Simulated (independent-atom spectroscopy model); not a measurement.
Ion backscattering of Gd₂Se₂O

Material: Gd₂Se₂O, density 7.142 g/cm³ (from a DFT-relaxed cell). Simulated ion backscattering from a thin film (Rutherford cross sections with L'Ecuyer screening, mean atomic weights, no energy loss or resonances); ideal resolution, and atoms about as light as the ion give no peak.

Conditions: 1 MeV ⁴He ions, scattering angle 165°.

| energy (keV) | assignment | relative intensity | kinematic factor | cross section (b/sr) |
| --- | --- | --- | --- | --- |
| 366 | O | 0.71 | 0.3659 | 0.302 |
| 819 | Se | 28.5 | 0.8192 | 6.10 |
| 905 | Gd | 100.0 | 0.9047 | 21.4 |

Problem. How do the shares of the listed intensity compare with the atomic fractions?

Solution. Gd: 77.4 % of the intensity, 40.0 % of the atoms; Se: 22.1 % of the intensity, 40.0 % of the atoms; O: 0.5 % of the intensity, 20.0 % of the atoms. The Rutherford cross section grows roughly as Z².
